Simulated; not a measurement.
Zr₃O in space group R-3c (No. 167; Zr on 18e, O on 6b), plane-wave PAW PBE, all energies at zero smearing, with the estimated change up to a 700 eV cutoff added, with one set of potentials and settings (totals compare only within such a set). Cell of 8 atoms (6 Zr, 2 O): -26244.104 eV.

| element | reference phase | E (eV/atom) |
|---|---|---|
| Zr | P6_3/mmc, 2 atoms in the cell | -4183.8362 |
| O | C2/m, 4 atoms in the cell, spin-polarised | -565.0000 |

Formation energy per atom, worked out: (-26244.104 − 6×(-4183.8362) − 2×(-565.0000))/8 = -1.386 eV/atom (-134 kJ per mol of atoms), at 0 K, without zero-point energy or fitted corrections.

The workflow started from a Materials Project entry (that database holds measured and hypothetical structures alike); the Crystallography Open Database files this formula in space group No. 167, but the cells were not matched. Its standing as an ambient phase is unchecked. Symmetry was held in the PBE relaxation; its stability against distortions is not shown here. No spin polarisation was allowed. The references are the lowest solids computed at this level, not always the standard phases (solids in place of the gases).

Potentials: the later of the program's two PAW sets.
